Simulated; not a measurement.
**Two-dimensional Nb2OSSe, first-principles data**

Nb₂OSSe:
```xyz
5
Lattice="4.0589 0.0000 0.0000 0.0000 4.0589 0.0000 0.0000 0.0000 33.0000" Properties=species:S:1:pos:R:3 pbc="T T F"
O      0.0000     0.0000    15.8453
Nb     2.0294     0.0000    16.4135
Nb     0.0000     2.0294    16.4135
Se     2.0294     2.0294    18.2094
S      2.0294     2.0294    14.7906
```
Free-standing layer in the xy plane with vacuum along z and no interaction between images.

Method: PBE in a plane-wave PAW code. Lattice and atoms are relaxed at this level; other levels are named.

### Structure

```
Quantity                                    Result
-------------------------------------  -----------
In-plane lattice                       a = 4.059 Å
Distance between the outermost nuclei       3.42 Å
```

### Electronic structure

```
Property                                                                                      Value
-----------------------------------------  --------------------------------------------------------
Electronic character                                                                       metallic
Work function                              4.58 from the upper, 5.17 eV from the lower vacuum level
Step of the vacuum level across the layer                                                   0.59 eV
Gap with spin–orbit coupling                                                                   none
```

Space group P4mm (V2Se2O-type). The layer was typed in or built on a layer type; whether it exists free-standing was not checked. The cell was relaxed with PBE under the symmetry of its start; whether a distortion lowers the energy is not shown. The workflow began spin-polarised and lost its moments. Scalar-relativistic: spin–orbit coupling is off unless named, which matters more the heavier the elements.

Potentials: the later of the program's two PAW sets.
